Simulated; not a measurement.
### Question
C in space group R-3m (No. 166; C on 6c, C on 6c) is relaxed with PBEsol in a plane-wave PAW code. What lattice parameters of the conventional cell result?

### Answer
a = 2.459 Å, c = 23.624 Å.

### Question
Give the free coordinates with the occupied sites.

### Answer
In one choice of origin and axes:

| atom | site | symmetry | x | y | z |
|---|---|---|---|---|---|
| C | 6c | 3m | 0.0000 | 0.0000 | 0.0774 |
| C | 6c | 3m | 0.0000 | 0.0000 | 0.2560 |

### Question
Is it a metal or does it have a gap at this level?

### Answer
No gap at this level.

The workflow started from a Materials Project entry (that database holds measured and hypothetical structures alike); the Crystallography Open Database files this formula in space group No. 166, but the cells were not matched. It is not the phase usual at ambient conditions (space group No. 194, 227). The PBEsol relaxation kept the symmetry of its start; whether a distortion lowers the energy is not shown. A crystal of weakly bound layers computed without a dispersion correction: the cell and the soft elastic constants depend strongly on that.

Potentials: the later of the program's two PAW sets.
